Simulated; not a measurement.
# How well does volume per atom foretell B₀?

The table holds volume per atom and B₀ of 6 crystals, one entry left out.

Levels of theory: B₀: r²SCAN, Birch–Murnaghan fit of energy against volume; volume per atom: r²SCAN, relaxed cell.

Runs started from generated or typed cells of the structure named: fcc Au. Not checked to be the ambient phase: CaBr2 (Pnnm, oP6); ZnS (P6₃mc, hP20); CaZn2P2 (P-3m1, hP5); OsSb2 (Pnnm, oP6); FeSe2 (Pnnm, oP6). Run without spin polarisation: FeSe2 (Pnnm, oP6). Spin–orbit coupling is left out unless named.

| crystal | V (Å³/atom) | B₀ (GPa) |
|---|---|---|
| CaBr2 (Pnnm, oP6) | 33.01 | 22.6 |
| fcc Au | 17.53 | 153 |
| ZnS (P6₃mc, hP20) | 19.57 | 78.5 |
| CaZn2P2 (P-3m1, hP5) | 19.00 | ? |
| OsSb2 (Pnnm, oP6) | 21.68 | 136 |
| FeSe2 (Pnnm, oP6) | 16.45 | 125 |

### Question
Use the 5 complete rows to fit a straight line of ln(B₀) on ln(volume per atom), then estimate B₀ for CaZn2P2 (P-3m1, hP5).

### Answer
Logarithms (x, y): CaBr2 (Pnnm, oP6) (3.497, 3.118); fcc Au (2.864, 5.030); ZnS (P6₃mc, hP20) (2.974, 4.363); OsSb2 (Pnnm, oP6) (3.076, 4.913); FeSe2 (Pnnm, oP6) (2.800, 4.828). Means: x̄ = 3.042, ȳ = 4.45. Sums of products about the means: Sxx = 0.3031, Sxy = −0.7791. Slope k = −0.7791/0.3031 = −2.57; intercept c = 4.45 − (−2.57) × 3.042 = 12.268; r² = 0.81. For CaZn2P2 (P-3m1, hP5), x = 2.944, so y = 12.268 + (−2.57) × 2.944 = 4.702 and B₀ = e^(4.702) = 110 GPa.

Against the calculation: The calculation gives 74.0 GPa, a factor of 1.49 below the estimate. The fitted rows scatter by a factor of 1.49 (standard error of the fit), so this miss is within the scatter, in the logarithm; the row farthest from the line is OsSb2 (Pnnm, oP6). The usual reason for the trend: a modulus is an energy per volume, so compact lattices are stiff. The line is a summary of these rows, no law.

Where several phases of a formula are at hand, those over 0.1 eV/atom above the lowest were not drawn (by r²SCAN where it compared them, else by the largest value; a layered or molecular lowest phase counts only with a dispersion term); other phases could lie lower still. The rows are a sample with a lean to familiar crystals, kept because the fitted rows follow a line with r² over 0.75 in the expected sense, which many samples do not; the withheld row is never an end of the range. Limits of the draw: no layered crystals, B₀′ of 2 to 8; no unfamiliar magnets, and cubic perovskites only if shown or known to be stable. As a rule kept out of such tables: 4f compounds, open-shell compounds run without a Hubbard term, cells found unstable in the tests at hand, cells close to a higher symmetry, and runs set to a pressure or over 12 % in volume from the crystal's fullest run.
